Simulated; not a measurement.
Ti₂N (anti-anatase), relaxed with PBE (plane waves, PAW): a = b = 4.1464 Å, c = 8.8742 Å, α = β = γ = 90.00°.

| Quantity | Result |
|---|---|
| ΔH_f (eV/atom) | -1.30 |
| B₀ by P(V) fit (GPa) | 176 |

Question: The same phase is relaxed and computed with r²SCAN in the same code. What are the cell and these values now?

Answer: a = 4.128 Å, b = 4.128 Å, c = 8.855 Å, α = 90.00°, β = 90.00°, γ = 90.00°.

- ΔH_f (eV/atom) = -1.44
- B₀ by P(V) fit (GPa) = 189

Standing as an ambient phase not checked: Ti2N, anti-anatase. All cells were relaxed under the symmetry of their starts (and spin orders); stability against distortions was not tested throughout. Rows with no word on spin ran without spin polarisation.

Potentials: the later of the program's two PAW sets.

The program is a plane-wave DFT code.

Formation energies count from the lowest solids of the elements computed at the same level, not from gases.
